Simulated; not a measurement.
Relaxation of a relaxed Zr cell displaced along its unstable phonon at q = Γ (116i cm⁻¹), largest move 0.15 Å; 2 atoms in the cell, which starts as Imma (No. 74), oI4; a = b = 5.5442 Å, c = 3.0688 Å, α = β = γ = 90.00°. These are PBE (plane waves to 420 eV, PAW, scalar-relativistic) values and carry that method's errors. Γ-centred k-mesh 12×12×12 on the run's cell (coarser than for final values), Fermi–Dirac smearing 0.05 eV. This is the first round of the run.

The optimiser's lines from the output (shortened; P is positive under compression):

```
relax step   1: F+E_penalty+E_count = -8366.80108673 eV  Δ(F+E_penalty+E_count) = +0.000e0 eV  max|allowed force component| = 6.345e-2 eV/Å  Δτ_max = 0.0000 Å  P = +0.235 GPa  Ω = 47.165 Å³  (6 SCF iters, dr2 threshold 1.00e-7 eV, accepted)
relax step   2: F+E_penalty+E_count = -8366.90742579 eV  Δ(F+E_penalty+E_count) = -1.063e-1 eV  max|allowed force component| = 1.538e-1 eV/Å  Δτ_max = 0.0751 Å  P = +0.473 GPa  Ω = 46.918 Å³  (6 SCF iters, dr2 threshold 2.00e-7 eV, accepted)
relax step   3: F+E_penalty+E_count = -8366.99247151 eV  Δ(F+E_penalty+E_count) = -8.505e-2 eV  max|allowed force component| = 3.483e-2 eV/Å  Δτ_max = 0.1469 Å  P = +0.880 GPa  Ω = 47.195 Å³  (6 SCF iters, dr2 threshold 2.00e-7 eV, accepted)
relax step   4: F+E_penalty+E_count = -8366.94520896 eV  Δ(F+E_penalty+E_count) = +4.726e-2 eV  max|allowed force component| = 1.291e-1 eV/Å  Δτ_max = 0.0376 Å  P = -2.950 GPa  Ω = 50.018 Å³  (6 SCF iters, dr2 threshold 2.00e-7 eV, rejected (line search))
relax step   5: F+E_penalty+E_count = -8366.99591594 eV  Δ(F+E_penalty+E_count) = -3.444e-3 eV  max|allowed force component| = 2.761e-2 eV/Å  Δτ_max = 0.0188 Å  P = -0.099 GPa  Ω = 47.805 Å³  (8 SCF iters, accepted)
relax step   6: F+E_penalty+E_count = -8366.99884331 eV  Δ(F+E_penalty+E_count) = -2.927e-3 eV  max|allowed force component| = 2.935e-4 eV/Å  Δτ_max = 0.0073 Å  P = +0.041 GPa  Ω = 47.716 Å³  (4 SCF iters, dr2 threshold 2.00e-7 eV, accepted)
relax step   7: F+E_penalty+E_count = -8366.99884866 eV  Δ(F+E_penalty+E_count) = -5.352e-6 eV  max|allowed force component| = 3.558e-5 eV/Å  Δτ_max = 0.0001 Å  P = -0.030 GPa  Ω = 47.751 Å³  (4 SCF iters, dr2 threshold 3.57e-8 eV, accepted)
relax step   8: F+E_penalty+E_count = -8366.99885417 eV  Δ(F+E_penalty+E_count) = -5.511e-6 eV  max|allowed force component| = 1.265e-7 eV/Å  Δτ_max = 0.0000 Å  P = -0.000 GPa  Ω = 47.737 Å³  (4 SCF iters, dr2 threshold 8.66e-9 eV, accepted)
relax step   9: F+E_penalty+E_count = -8366.99888988 eV  Δ(F+E_penalty+E_count) = -3.571e-5 eV  max|allowed force component| = 1.675e-7 eV/Å  Δτ_max = 0.0000 Å  P = +0.001 GPa  Ω = 47.737 Å³  stress off target by 4.88e-3 GPa  SCF on the basis re-selected at this cell (its energy is not comparable with the rows above)  (5 SCF iters)
```

From the first to the last row the energy changes by -0.10 eV/atom and the volume by +1.2 %. The last row is marked as not comparable with the walk above it, whose basis was carried along; it does compare with step 1, since both stand on a basis selected at the nominal cutoff for their own cell.

Step 4 was rejected by the optimiser.

Later rounds, restarted from the end of this one on a renewed k-mesh, logged 3 more steps and released under 0.01 eV/atom more. The final structure after all rounds: P6/mmm (No. 191), hP1, AFLOW prototype A_hP1_191_a (A_f, as in Sn); a = b = 3.017 Å, c = 3.028 Å, α = β = 90.00°, γ = 120.00°. Between re-selections the logged energies stand on a plane-wave basis carried along with the cell. No spin polarisation in the result.

The run could not lose the symmetry of its start: the end is stationary, and may be a saddle point rather than a minimum.

The relaxed structure here is a generated cell of Zr: the first start was made by placing the elements on the sites of a structure type, and the end was not matched to a known phase here, so it may be hypothetical. Known forms of Zr include space group No. 194.
